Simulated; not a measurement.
A starting guess for Li2Se:

```
CELL_PARAMETERS angstrom
      0.00000     3.00250     3.00250
      3.00250     0.00000     3.00250
      3.00250     3.00250     0.00000
ATOMIC_POSITIONS crystal
  Li 0.25000 0.25000 0.25000
  Li 0.75000 0.75000 0.75000
  Se 0.00000 0.00000 0.00000
```

Task: What pressure does DFT-PBEsol with PAW potentials find here?

Result: -1.0 GPa.

Task: Cell and atoms are relaxed under the start's symmetry. What changes?

Result: The volume shrinks by 3.0 % and the energy changes by -2 meV/atom; space group Fm-3m. Structure at the end of this first relaxation, on a coarse k-mesh:
```
CELL_PARAMETERS angstrom
      0.00000     2.97239     2.97239
      2.97239     0.00000     2.97239
      2.97239     2.97239     0.00000
ATOMIC_POSITIONS crystal
  Li 0.25000 0.25000 0.25000
  Li 0.75000 0.75000 0.75000
  Se 0.00000 0.00000 0.00000
```

The PBEsol relaxation kept the symmetry of its start.

Potentials: the later of the program's two PAW sets.
